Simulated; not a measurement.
The relaxed structure here is a generated cell of Fe2Si: the first start was made by placing the elements on the sites of a structure type, and the end was not matched to a known phase here, so it may be hypothetical.

A relaxed structure of Fe₂Si. Space group P6₂22 (No. 180). Calculation: r2SCAN (plane waves to 500 eV, PAW, scalar-relativistic).

Space group P6₂22 (No. 180); a = b = 6.0116 Å, c = 6.1371 Å, α = β = 90.00°, γ = 120.00°

```csv
atom,site,symmetry,x,y,z
Si,3c,222,0.5000,0.0000,0.0000
Fe,6j,..2,0.2204,0.1102,0.1667
```

| Property | Result |
|---|---|
| Volume per atom | 21.34 Å³ |
| Band gap | zero (metallic) |
| Density of states at the Fermi level | about 0.81 states/eV/atom (0.05 eV Fermi–Dirac broadening, 9×9×8 k-mesh) |
| Magnetic moment | net 1.63 μB/atom, ferromagnetic |
| Shortest distances | Fe–Fe 2.30 Å; Fe–Si 2.33 Å |
| k-mesh | 9×9×8 |

Spin state reached: ferromagnetic (net 1.63 μB/atom), from parallel starting moments; other spin orders were not run from this start. r2SCAN tends to overstate moments in metals.

The run could not lose the symmetry of its start: the end is stationary, and may be a saddle point rather than a minimum.
